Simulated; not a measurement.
RaSe in the CrB-type structure

Level of theory: DFT, PBE, scalar-relativistic, no spin polarisation; plane waves to 600 eV with PAW datasets, 6×6×4 k-mesh, Gaussian smearing of 0.05 eV. The datasets are the program's generated set soft_2.

```yaml
crystal:
  lattice:
    - [2.20892, -6.49226, 0.00000]
    - [2.20892, 6.49226, 0.00000]
    - [0.00000, 0.00000, 5.22808]
  atoms:
    - { symbol: Ra, position: [0.87854, 0.12146, 0.25000] }
    - { symbol: Ra, position: [0.12146, 0.87854, 0.75000] }
    - { symbol: Se, position: [0.62118, 0.37882, 0.25000] }
    - { symbol: Se, position: [0.37882, 0.62118, 0.75000] }
```

This is a trial structure: the heavier alkaline earths' oxides and chalcogenides take the rock-salt structure.

The cell has space group Cmcm (read at 0.01 Å). In it the stress is 0.00, -0.01, 0.01, 0.00, 0.00, 0.00 GPa and the largest force component 0.004 eV/Å. Each change below starts from this cell, without further relaxation. Stress is in GPa, positive in compression, in the order xx, yy, zz, yz, xz, xy; energies are counted from the cell above.

Q: What happens when atom 2 (Ra) is moved by 0.12 Å along x?

A: The energy changes by 10.4 meV per cell, and the force on it along the shift is -0.175 eV/Å (−F/u = 1.46 eV/Å²). Stress: 0.04, 0.00, 0.13, 0.00, 0.00, -0.19. The gap on the mesh goes from 2.11 eV to 2.14 eV.
```tsv
atom	Fx (eV/Å)	Fy	Fz
Ra1	-0.004	-0.006	0.000
Ra2	-0.175	0.003	0.000
Se3	0.160	-0.005	0.000
Se4	0.018	0.008	0.000
```
In a harmonic crystal the energy would rise by −½F·u = ½ × 1.46 × 0.12² eV = 10.5 meV, which matches.

Q: What happens when atom 1 (Ra) is moved by 0.12 Å along y?

A: The energy changes by 20.9 meV per cell, and the force on it along the shift is -0.363 eV/Å (−F/u = 3.03 eV/Å²). Stress: 0.29, 0.69, -0.06, 0.00, 0.00, 0.00. The gap on the mesh goes from 2.11 eV to 2.08 eV.
| atom | Fx (eV/Å) | Fy | Fz |
| --- | --- | --- | --- |
| Ra1 | 0.000 | -0.363 | 0.000 |
| Ra2 | 0.000 | 0.190 | 0.000 |
| Se3 | 0.000 | 0.135 | 0.000 |
| Se4 | 0.000 | 0.038 | 0.000 |
In a harmonic crystal the energy would rise by −½F·u = ½ × 3.03 × 0.12² eV = 21.8 meV, close to the run's value; the rest is anharmonic or numerical.

Q: A single strain component, atoms carried along, gave the stress 0.10, 1.25, 0.51, 0.00, 0.00, 0.00. Which component, and about how large?

A: An engineering strain of -2 % in yy; the energy changes by 11.2 meV per cell.

Q: What stress follows from an engineering strain of -1 % in zz, atoms carried along?

A: 0.30, 0.23, 0.72, 0.00, 0.00, 0.00 GPa; the energy changes by 3.4 meV per cell. The gap on the mesh goes from 2.11 eV to 2.09 eV.
| atom | Fx (eV/Å) | Fy | Fz |
| --- | --- | --- | --- |
| Ra1 | 0.000 | 0.005 | 0.000 |
| Ra2 | 0.000 | -0.005 | 0.000 |
| Se3 | 0.000 | -0.017 | 0.000 |
| Se4 | 0.000 | 0.017 | 0.000 |
The change of the stress over the strain gives a clamped-atom stiffness of about 71 GPa for this component, a secant value that lies under the elastic constant in tension and over it in compression, by several per cent for each per cent of strain.
In a harmonic crystal the energy would rise by V(½Cε² − σ₀ε), with σ₀ the stress of the unstrained cell, = 3.5 meV, which matches.

Q: All atoms and the cell are disturbed at random:
```
CELL_PARAMETERS angstrom
2.20851 -6.48258 -0.02947
2.20974 6.48300 -0.00604
-0.04202 0.00944 5.19071
ATOMIC_POSITIONS crystal
Ra 0.89645 0.13664 0.24320
Ra 0.11567 0.86074 0.75635
Se 0.61180 0.37920 0.25894
Se 0.37608 0.62342 0.74152
```
Give the energy change, the stress and the forces.

A: 32.8 meV per cell; stress 0.38, 0.64, 0.60, 0.02, 0.52, 0.20 GPa. The gap on the mesh goes from 2.11 eV to 2.08 eV.
```
atom  Fx (eV/Å)      Fy      Fz
 Ra1     -0.127  -0.035   0.039
 Ra2      0.053   0.266  -0.034
 Se3     -0.030  -0.133  -0.104
 Se4      0.103  -0.099   0.099
```

Q: All atoms and the cell are disturbed at random:
```xyz
4
Lattice="2.3351 -6.5034 -0.0265 2.1022 6.4241 -0.0228 -0.0583 0.0015 5.2481" Properties=species:S:1:pos:R:3 pbc="T T T"
Ra    2.2637   -4.8994    1.2988
Ra    2.0843    4.8939    3.9243
Se    2.2671   -1.6349    1.2966
Se    2.1430    1.4849    3.8780
```
Give the energy change, the stress and the forces.

A: 16.2 meV per cell; stress -0.33, 0.24, -0.15, 0.03, 0.59, -0.01 GPa. The gap on the mesh goes from 2.11 eV to 2.12 eV.
```
atom  Fx (eV/Å)      Fy      Fz
 Ra1     -0.031  -0.090  -0.070
 Ra2      0.097  -0.079   0.004
 Se3     -0.036   0.081  -0.037
 Se4     -0.031   0.088   0.103
```

Semilocal functionals underestimate band gaps, commonly by a third or more. No spin–orbit coupling, a notable omission for heavy elements.

Timing: 7 timed runs behind this (PBE single point; inputs of 4 atoms) needed 13 to 62 s of wall time each (median 29 s), on 2 threads (processor not recorded). The program was a development build.
